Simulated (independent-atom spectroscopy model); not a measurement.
## X-ray reflectivity of TiSi₂ / SiC

Model calculation of the specular X-ray reflectivity by Parratt recursion with Névot-Croce roughness and Henke factors; no beam divergence or background; θ is the grazing angle of incidence, not 2θ. Photon energy 10000 eV; layers from the top.

| layer | density (g/cm³) | thickness (nm) | roughness of its top (nm) |
| --- | --- | --- | --- |
| TiSi₂ | 3.81 | 13.5 | 0.21 |
| SiC | 3.21 | substrate | 0.79 |

(θ (°), log₁₀ R): (0.100, -0.01), (0.150, -0.03), (0.200, -0.06), (0.250, -0.69), (0.300, -1.35), (0.350, -1.89), (0.400, -2.06), (0.450, -2.20), (0.500, -2.46), (0.550, -2.76), (0.600, -2.94), (0.650, -2.99), (0.700, -3.08), (0.750, -3.26), (0.800, -3.46), (0.850, -3.58), (0.900, -3.61), (0.950, -3.68), (1.000, -3.81), (1.050, -3.95), (1.100, -4.05), (1.150, -4.09), (1.200, -4.15), (1.250, -4.24), (1.300, -4.35), (1.350, -4.43), (1.400, -4.49), (1.450, -4.54), (1.500, -4.61), (1.550, -4.69), (1.600, -4.77), (1.650, -4.82), (1.700, -4.87), (1.750, -4.93), (1.800, -5.00), (1.850, -5.06), (1.900, -5.12), (1.950, -5.17), (2.000, -5.23), (2.050, -5.29)

The reflectivity stays below one half from 0.25° on. Away from its ends the grid shows no minima deeper than 0.02 in log₁₀ R, and log₁₀ R is -5.3 at 2.05°.
